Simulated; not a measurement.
A starting guess for HfSi:

```xyz
2
Lattice="3.2488 0.0000 0.0000 0.0000 3.2488 0.0000 0.0000 0.0000 3.2488" Properties=species:S:1:pos:R:3 pbc="T T T"
Hf     0.0000     0.0000     0.0000
Si     1.6244     1.6244     1.6244
```

### Question
What pressure does PBE in a plane-wave PAW code find here?

### Answer
4.9 GPa.

### Question
Cell and atoms are relaxed under the start's symmetry. What changes?

### Answer
The volume grows by 3.7 % and the energy changes by -9 meV/atom; space group Pm-3m. Structure at the end of this first relaxation, on a coarse k-mesh:
```xyz
2
Lattice="3.2879 0.0000 0.0000 0.0000 3.2879 0.0000 0.0000 0.0000 3.2879" Properties=species:S:1:pos:R:3 pbc="T T T"
Hf     0.0000     0.0000     0.0000
Si     1.6440     1.6440     1.6440
```

The cell is a constructed one: a structure type filled with these elements; neither database checked (COD, Materials Project) lists it. COD files the formula under space group No. 62, so this cell is another polymorph or a model. Its standing as an ambient phase is unchecked. Symmetry was held in the PBE relaxation; its stability against distortions is not shown here. No spin polarisation was allowed. Scalar-relativistic: spin–orbit coupling is off unless named, which matters more the heavier the elements.

Potentials: the later of the program's two PAW sets.
